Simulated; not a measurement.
HfSi:
```xyz
2
Lattice="3.2507 0.0000 0.0000 0.0000 3.2507 0.0000 0.0000 0.0000 3.2507" Properties=species:S:1:pos:R:3 pbc="T T T"
Hf     0.0000     0.0000     0.0000
Si     1.6254     1.6254     1.6254
```

Relaxed with PBEsol. Special points in fractions of this cell's reciprocal vectors: Γ (0.000, 0.000, 0.000); X (0.000, 0.500, 0.000); M (0.500, 0.500, 0.000); R (0.500, 0.500, 0.500).

Question: List the band energies nearest the Fermi level at these points for PBEsol in a plane-wave PAW code.

Answer: In eV from the Fermi level; about four levels below and three above (degenerate sets whole), none deeper than 8.9 eV; points with the same levels are listed once.

```json
[
 {"k": "Γ", "below": "-1.94 -1.94", "above": "2.04 2.04 2.04"},
 {"k": "X", "below": "-6.66 -0.60 -0.50 -0.50", "above": "4.42 5.25 5.73"},
 {"k": "M", "below": "-7.87 -3.00 -3.00 -2.23", "above": "1.39 1.39 4.13"},
 {"k": "R", "below": "-4.70 -4.70 -4.70 -4.30", "above": "3.45 3.45 3.45"}
]
```

Space group Pm-3m (CsCl type). A made-up cell: these elements were put on the sites of a structure type; neither database checked (COD, Materials Project) lists it. COD files the formula under space group No. 62, so this cell is another polymorph or a model. Whether it is the stable phase at ambient conditions was not checked. The cell was relaxed with PBEsol under the symmetry of its start. At this level the phase is mechanically unstable. No spin polarisation was allowed. Spin–orbit coupling is left out wherever it is not named.

Potentials: the earlier of the program's two PAW sets. The files were generated under PBE; for other functionals the program regenerates the frozen cores, and for LDA and PBEsol the local potential too.
